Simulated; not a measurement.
## ScNi₃N, first-principles data

ScNi₃N:
```xyz
5
Lattice="3.8712 0.0000 0.0000 0.0000 3.8712 0.0000 0.0000 0.0000 3.8712" Properties=species:S:1:pos:R:3 pbc="T T T"
Sc     0.0000     0.0000     0.0000
Ni     0.0000     1.9356     1.9356
Ni     1.9356     0.0000     1.9356
Ni     1.9356     1.9356     0.0000
N      1.9356     1.9356     1.9356
```

Space group Pm-3m (No. 221), anti-perovskite; conventional cell a = 3.871 Å, b = 3.871 Å, c = 3.871 Å, α = 90.00°, β = 90.00°, γ = 90.00°.

Method: the unnamed program at the PBE level (PAW). The cell and atoms are relaxed at this level. Other levels are named where they apply.

Cell and energy:

```json
{
  "volume_per_atom": "11.60 Å³",
  "density": "6.73 g/cm³",
  "Formation energy from the elements (no fitted shifts)": "-0.29 eV/atom"
}
```

Electronic structure:

```json
{
 "electronic_character": "metallic (no gap)",
 "Density of states at the Fermi level": "0.46 states/eV per atom (mean over ±0.08 eV)"
}
```

Magnetism:

```json
{
  "magnetic_order": "non-magnetic (starting moments vanished)"
}
```

Mechanics:

```json
{
 "Bulk modulus (Birch–Murnaghan fit)": "180 GPa",
 "Pressure derivative B′": "4.5"
}
```

The start of the workflow was typed in or built on a structure type; neither database checked (COD, Materials Project) lists it. Its standing as an ambient phase is unchecked. Symmetry was held in the PBE relaxation; its stability against distortions is not shown here. The workflow began spin-polarised and lost its moments. The references are the lowest solids computed at this level, not always the standard phases (solids in place of the gases).

Potentials: the earlier of the program's two PAW sets.
